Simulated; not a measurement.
ZrN (rock salt) is sheared across one {100} plane: the third cell vector gains the shift, so faults repeat every 6.9 Å. The cut lies between planes 2.30 Å apart; the cell height is held.

```yaml
crystal:
  lattice:
    - [3.24897, 0.00000, 0.00000]
    - [0.00000, 3.24897, 0.00000]
    - [1.62449, 1.62449, 6.89211]
  atoms:
    - { symbol: N, position: [0.00000, 0.00000, 0.83333] }
    - { symbol: N, position: [0.33333, 0.33333, 0.16667] }
    - { symbol: N, position: [0.66667, 0.66667, 0.50000] }
    - { symbol: Zr, position: [0.50000, 0.50000, 0.83333] }
    - { symbol: Zr, position: [0.83333, 0.83333, 0.16667] }
    - { symbol: Zr, position: [0.16667, 0.16667, 0.50000] }
```

In-plane vectors a = (3.249, 0.000) Å, b = (0.000, 3.249) Å, area 10.56 Å². The shift is s times the vector a (length 3.249 Å), so s = 1 restores the start. The shift is rigid: no atom relaxes. γ = [E(shift) − E(0)] / area.

Calculation: PBE (plane waves to 420 eV, PAW, scalar-relativistic). k mesh 12×12×12 (Γ-centred), Fermi-Dirac smearing 0.05 eV. E is the zero-smearing estimate. With partly filled bands, the k mesh leaves noise in γ, roughly 0.02 J/m² as judged from a few cases. Faults lie only 6.9 Å apart, and holding the cell height and the atoms raises γ above its relaxed value. ZrN is run without spin polarisation. ZrN was relaxed with its symmetry unable to fall. The zero of γ is zero shift. The last digit holds for this mesh only.

```tsv
s	γ (J/m²)
0.000	0.00
0.083	0.22
0.167	0.83
0.250	1.73
0.333	withheld
0.417	3.52
0.500	3.83
0.583	3.52
0.667	withheld
0.750	1.73
0.833	0.83
0.917	0.22
```

Task: Fit a Fourier form (three harmonics of 1 − cos and sin) to the given rows and predict γ at s = 0.333.

Result: Least squares on the 10 given rows: γ = (1.907)·[1 − cos(2πs)] + (-0.093)·[1 − cos(4πs)], in J/m²; root-mean-square residual 0.011 J/m². At 0.333 the fit gives 2.72 J/m²; the calculation gives 2.72 J/m², the same to the digits shown. 

(The slope of γ gives the shear force per area between the displaced halves; near zero shift its curvature is an elastic stiffness.)
